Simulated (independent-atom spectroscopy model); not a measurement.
**Electron backscattering and penetration of GaAgGeS₄**

Material: GaAgGeS₄, density 3.795 g/cm³ (from a DFT-relaxed cell). Monte Carlo simulation with 6000 electron tracks, free-atom Dirac elastic cross sections and the Joy-Luo stopping power; no straggling, secondaries or channelling.

Beam tilt 0° from the normal.

```
beam (keV)  backscatter coefficient  mean exit energy / beam energy  depth holding 99 % of tracks (nm)  median deposition depth (nm)  radius holding 90 % of exits (nm)
         5                     0.30                            0.70                                260                            80                                130
        25                     0.30                            0.68                               3400                          1100                               2000
        50                     0.31                            0.67                              11000                          3500                               6600
```

Run: 2.3 s of CPU time on 1 thread of Intel(R) Xeon(R) Processor @ 2.60GHz (shared host), peak memory 0.87 GiB.
